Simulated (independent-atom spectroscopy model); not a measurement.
**Microprobe k-ratios of Li₃In₂**

Material: Li₃In₂, density 4.336 g/cm³ (from a cell in the Crystallography Open Database). k-ratios are calculated against notional pure-element standards by Monte Carlo with 8000 tracks; absorption is included, secondary fluorescence is not, and H to Be give no line.

Beam 15 keV at normal incidence, take-off angle 40°.

```csv
line,mass share (%),k-ratio,k / mass fraction,escaping fraction,mean depth (nm)
In Lα,91.7,0.893,0.97,0.90,370
```

Run: 0.60 s of CPU time on 1 thread of Intel(R) Xeon(R) Processor @ 2.60GHz (shared host), peak memory 0.87 GiB. The time includes the standards where they had not yet been cached.
